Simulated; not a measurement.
A starting guess for CrB$_{2}$:

```
CELL_PARAMETERS angstrom
     -1.31273     1.31273     3.21297
      1.31273    -1.31273     3.21297
      1.31273     1.31273    -3.21297
ATOMIC_POSITIONS crystal
  Cr 0.00000 0.00000 0.00000
  B  0.33530 0.33530 0.00000
  B  0.66470 0.66470 0.00000
```

Spin-polarised; directions of the starting spins, atom by atom: ↑ 0 0.

Question: What pressure and largest force component does PBEsol (plane waves, PAW) find here?

Answer: 12.3 GPa and 0.15 eV/Å.

Question: Cell and atoms are relaxed under the start's symmetry. What changes?

Answer: The volume grows by 6.8 % and the energy changes by -126 meV/atom; space group I4/mmm. Structure at the end of this first relaxation, on a 13×13×13 k-mesh:
```
CELL_PARAMETERS angstrom
     -1.41373     1.41373     2.95898
      1.41373    -1.41373     2.95898
      1.41373     1.41373    -2.95898
ATOMIC_POSITIONS crystal
  Cr 0.00000 0.00000 0.00000
  B  0.35679 0.35679 0.00000
  B  0.64321 0.64321 0.00000
```

A made-up cell: these elements were put on the sites of a structure type; neither database checked (COD, Materials Project) lists it. COD files the formula under space group No. 191. Whether it is the stable phase at ambient conditions was not checked. The PBEsol relaxation kept the symmetry of its start; whether a distortion lowers the energy is not shown. The workflow began spin-polarised and lost its moments.

Potentials: the earlier of the program's two PAW sets. The files were generated under PBE; for other functionals the program regenerates the frozen cores, and for LDA and PBEsol the local potential too.
